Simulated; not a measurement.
From formation energies to a reaction energy: AlTe2

All numbers below come from DFT PBE, scalar-relativistic, plane waves, PAW. Settings: cutoff 420 eV, Γ-centred meshes spaced at most about 0.3 Å⁻¹, and about 0.25 Å⁻¹ or finer for metals (2π included), Gaussian smearing. No spin polarisation.

The zero of energy is the elements' standard structures at the same level; no fitted shifts are applied.

All energies are static (0 K, no zero-point motion). Weakly bound directions are ill-defined at this level, which has no dispersion term (Al2Te3 P2_1/c, Al2Te5 C2/m). These runs have no spin–orbit coupling, which can matter for Te. In AlTe2 P4/mmm an odd number of electrons in the primitive cell allows no gap without spin; a larger cell or a magnetic state could open one. The reference form of Te is held partly by dispersion forces, which this level lacks.

A trial structure of AlTe2 (reached from: Al between sheets of the Te type, stage 1; relaxed: space group P4/mmm (No. 123), a = 4.698 Å, c = 3.924 Å) has a formation energy of 0.120 eV/atom. At its composition the lowest mixture among the elements and 5 reference phases computed alike (others may be missing) consists of these:

```
          phase             source  ΔE_f (eV/atom)
Al2Te3 (P2_1/c)  Materials Project          -0.456
  Al2Te5 (C2/m)  Materials Project          -0.331
```

Problem. Write the balanced decomposition and find its energy per atom, per formula unit and per mole of formula units.

Solution. Balancing Al and Te gives 4 AlTe2 → Al2Te3 + Al2Te5. The left side holds 12 atoms, and the products take 5/12 (Al2Te3) and 7/12 (Al2Te5) of them. The mixture therefore lies at 5/12 × (-0.456) + 7/12 × (-0.331) = -0.383 eV/atom. The reaction energy is -0.383 − (0.120) = -0.503 eV/atom. Times 3 atoms that is -1.509 eV per AlTe2, and times 96.485 it is -146 kJ per mole of AlTe2. Decomposition is downhill, so the trial structure is unstable against this mixture.
